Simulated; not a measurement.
GaP:
```yaml
crystal:
  lattice:
    - [3.83294, 0.00000, 0.00000]
    - [-1.91647, 3.31942, 0.00000]
    - [0.00000, 0.00000, 6.31849]
  atoms:
    - { symbol: Ga, position: [0.66667, 0.33333, 0.50006] }
    - { symbol: Ga, position: [0.33333, 0.66667, 0.00006] }
    - { symbol: P, position: [0.66667, 0.33333, 0.87394] }
    - { symbol: P, position: [0.33333, 0.66667, 0.37394] }
```

Cartesian axes are those of the cell as given.

Problem. Give the high-frequency dielectric tensor and the Born effective charge tensors of the independent atoms from DFPT, PBEsol (plane waves, PAW).

Solution. 
ε∞:
```
10.2  0.00  0.00
0.00  10.2  0.00
0.00  0.00  10.7
```
Z* of atom 1 (Ga), rows: field, columns: displacement, in e:
```
1.99  0.00  0.00
0.00  1.99  0.00
0.00  0.00  2.17
```
Z* of atom 3 (P), rows: field, columns: displacement, in e:
```
-1.99   0.00   0.00
 0.00  -1.99   0.00
 0.00   0.00  -2.17
```

Space group P6_3mc (wurtzite). The first step of the workflow began from a Materials Project structure, measured or hypothetical; the Crystallography Open Database copy checked does not list it. It is not the phase usual at ambient conditions (space group No. 216). The cell was relaxed with PBEsol under the symmetry of its start; its stability against distortions is not shown here. Spin–orbit coupling is left out wherever it is not named.

Potentials: the later of the program's two PAW sets.
